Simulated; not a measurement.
ZnSnO₃:
```xyz
10
Lattice="2.6391 1.5237 4.6703 -2.6391 1.5237 4.6703 0.0000 -3.0474 4.6703" Properties=species:S:1:pos:R:3 pbc="T T T"
Zn     0.0000     0.0000    10.0242
Zn     0.0000     0.0000     3.0188
Sn     0.0000     0.0000    13.9797
Sn     0.0000     0.0000     6.9743
O     -1.0412     1.4822     6.0161
O      1.8043     0.1606     6.0161
O     -0.7631    -1.6428     6.0161
O      0.8348    -1.3631     8.3512
O      0.7631     1.4045     8.3512
O     -1.5979    -0.0414     8.3512
```

Relaxed with PBEsol.

Problem. Decompose the optical modes at the zone centre into irreducible representations, and say which are infrared and Raman allowed.

Solution. Point group 3m: Γ_opt = 4A1 + 5A2 + 9E. Infrared: A1, E. Raman: A1, E.

Problem. Assign frequencies (DFPT, PBEsol in a plane-wave PAW code; without the LO–TO term).

Solution. A2 109, A1 134, E 149, E 186, E 214, A1 226, E 246, A2 261, E 288, A2 382, E 400, A1 455, E 464, E 509, A2 518, A1 566, E 626, A2 668 cm⁻¹.

Space group R3c. The PBEsol relaxation kept the symmetry of its start. Scalar-relativistic: spin–orbit coupling is off unless named, which matters more the heavier the elements.

Potentials: the later of the program's two PAW sets.
